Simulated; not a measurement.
According to the unnamed program at the PBEsol level (PAW), Na in the hcp (Mg type) structure (P6_3/mmc) relaxes to a = 3.699 Å, c = 6.135 Å. Na has 12 nearest neighbours from 3.70 Å (anticuboctahedral).

Electronic character: metallic (no gap).

An equation-of-state fit gives a bulk modulus of 7.8 GPa. The relaxed-ion elastic constants in GPa are C11 = 12.6, C12 = 7.8, C13 = 3.4, C33 = 16.2, C44 = 2.5. The elastic constants imply a Debye temperature near 171 K. The highest mode at Γ lies at 129 cm⁻¹.

The workflow started from a Materials Project entry (that database holds measured and hypothetical structures alike); the Crystallography Open Database files this formula in space group No. 194, but the cells were not matched. It is not the phase usual at ambient conditions (space group No. 229). The cell was relaxed with PBEsol under the symmetry of its start; of distortions, only those at the zone centre were tested. As this level gives no gap, shear constants depend on the k-mesh and smearing (Fermi–Dirac, 0.1 eV here). As this level gives no gap, phonon frequencies hold no LO–TO term and depend on the k-mesh and smearing (Fermi–Dirac, 0.1 eV here). Axis ratios of metals converge slowly with the k-mesh, so a and c are less sure than the volume.

Potentials: the later of the program's two PAW sets.
